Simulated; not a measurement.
InF$_{3}$ in space group R-3c (No. 167; In on 6b, F on 18e), DFT-PBEsol with PAW potentials. The conduction-band minimum lies at Γ, with 1 equivalent valley. Second derivatives d²E/dk² of the lowest band at one valley (eV·Å²), along Cartesian directions:

```
direction  d²E/dk²
---------  -------
[100]        14.82
[010]        14.82
[001]        16.69
[110]        14.82
[101]        15.76
[011]        15.76
```

Question: Find the principal effective masses, the density-of-states mass and the conductivity mass.

Answer: Off-diagonal terms follow from H_xy = H[110] − (H_xx + H_yy)/2, and m*/mₑ = 7.620 eV·Å² over each eigenvalue: 0.46, 0.51, 0.51. One valley's DOS mass (m₁m₂m₃)^(1/3) = 0.49, conductivity mass 3/(Σ 1/mᵢ) = 0.49 mₑ.

Question: What effective density of states Nc follows at 300 K for parabolic valleys?

Answer: Nc = 2.509e19 × 1 × (0.49)^(3/2) ≈ 8.6e18 cm⁻³.

The workflow started from a Materials Project entry (that database holds measured and hypothetical structures alike); the Crystallography Open Database files this formula in space group No. 167, but the cells were not matched. Whether it is the stable phase at ambient conditions was not checked. Symmetry was held in the PBEsol relaxation; whether a distortion lowers the energy is not shown. Scalar-relativistic: spin–orbit coupling is off unless named, which matters more the heavier the elements.

Potentials: the later of the program's two PAW sets.

Edges and masses are those of Kohn–Sham bands, whose gap is no quasiparticle gap.
